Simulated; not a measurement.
# Is this SnBiO2 stable against decomposition?

Method: DFT PBE, scalar-relativistic, plane waves, PAW. Settings: cutoff 420 eV, Γ-centred meshes spaced at most about 0.3 Å⁻¹, and about 0.25 Å⁻¹ or finer for metals (2π included), Gaussian smearing. No spin polarisation.

Energies over the elements count from the elements' standard structures at the same level (O₂ as a molecule), with no fitted energy shifts. The references include grey tin.

All energies are static (0 K, no zero-point motion). Weakly bound directions are ill-defined at this level, which has no dispersion term (SnBiO2 P4mm). These runs have no spin–orbit coupling, which can matter for Bi. In SnBiO2 P4mm an odd number of electrons in the primitive cell allows no gap without spin; a larger cell or a magnetic state could open one.

The competitors are the elements and 15 reference phases of this chemical system (from databases or known types, among them Bi13O20, Bi2O3, Bi2O5, Bi3O2, Bi4O7, BiO2, Sn2O, Sn3Bi), relaxed at the same level; other known phases may be missing.

The candidate was reached from: In2SnPb type (P4mm).

```xyz
4
Lattice="3.5170 0.0000 0.0000 0.0000 3.5170 0.0000 0.0000 0.0000 5.9301" Properties=species:S:1:pos:R:3 pbc="T T T"
Sn    0.0000    0.0000    5.0776
Bi    1.7585    1.7585    2.3145
O     0.0000    0.0000    2.9150
O     1.7585    1.7585    4.5181
```

The lowest competing mixture at this composition:

```csv
phase,space group,source,share of atoms,ΔE_f (eV/atom)
Bi,-,element,0.2500,0.000
SnO2,P4_2/mnm (No. 136),Materials Project,0.7500,-1.612
```

Question: What are the hull's energy here, the candidate's formation energy and its margin?

Answer: The hull lies at -1.209 eV/atom, the weighted sum of the last column. The candidate has -0.820 eV/atom, which is 0.39 eV/atom above it. The candidate matches no cell in the subsets of the Crystallography Open Database and the Materials Project at hand. The margin is far too high for a likely synthesis.
